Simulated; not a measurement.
Ga₂S₃:
```yaml
crystal:
  lattice:
    - [3.59308, 0.00000, 0.00000]
    - [-1.79654, 3.11170, 0.00000]
    - [0.00000, 0.00000, 38.00000]
  atoms:
    - { symbol: S, position: [0.66667, 0.33333, 0.42245] }
    - { symbol: Ga, position: [0.00000, 0.00000, 0.44978] }
    - { symbol: S, position: [0.00000, 0.00000, 0.50732] }
    - { symbol: Ga, position: [0.33333, 0.66667, 0.54790] }
    - { symbol: S, position: [0.66667, 0.33333, 0.57755] }
```
Free-standing layer in the xy plane with vacuum along z and no interaction between images.

Relaxed with r²SCAN+D4. Special points in fractions of this cell's reciprocal vectors: Γ (0.000, 0.000, 0.000); M (0.500, 0.000, 0.000); K (0.333, 0.333, 0.000).

List the band energies nearest the valence-band maximum at these points for DFT-r²SCAN+D4 with PAW potentials.

In eV from the valence-band maximum; about four levels below and three above (degenerate sets whole), none deeper than 8.9 eV; points with the same levels are listed once.

```json
[
 {"k": "Γ", "below": "-0.32 -0.32 -0.21 -0.21", "above": "2.31 3.73 5.12"},
 {"k": "M", "below": "-2.42 -2.19 -0.84 -0.29", "above": "2.21 2.63 3.74"},
 {"k": "K", "below": "-2.88 -2.56 -1.99 -0.41", "above": "2.88 3.84 5.26"}
]
```

Space group P3m1 (polar In2Se3 (zinc-blende-like)-type). The layer was typed in or built on a layer type; whether it exists free-standing was not checked. Symmetry was held in the r²SCAN+D4 relaxation; its stability against distortions is not shown here. Spin–orbit coupling is left out wherever it is not named.

Potentials: the later of the program's two PAW sets.
